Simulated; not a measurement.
Data:

MnF₂:
```
MnF2
1.0
    3.43200    -3.43200     0.00000
    3.43200     3.43200     0.00000
    0.00000     0.00000     3.27309
Mn F
2 4
Cartesian
  3.43200   0.00000   1.63654
  0.00000   0.00000   0.00000
  2.08040   0.00000   0.00000
  4.78360   0.00000   0.00000
  3.43200   2.08040   1.63654
  3.43200  -2.08040   1.63654
```
The run is spin-polarised.

This is the PBEsol-relaxed structure.

Problem. All from PBEsol (plane waves, PAW), unless another level is named. Give the magnetic order.

Solution. antiferromagnetic.

Problem. What about the electronic dielectric constant ε∞ (DFPT)?

Solution. 3.06 (xx = yy), 3.00 (zz).

Space group P4_2/mnm (rutile). Symmetry was held in the PBEsol relaxation, as lowered by the spin order; of distortions, only those at the zone centre were tested. Spin order of the final state: antiferromagnetic, chosen from 5 collinear starts compared on coarse meshes (ties went to the first, and starts can fall back to one state), not a proven ground state. No Hubbard U is applied.

Potentials: the later of the program's two PAW sets.
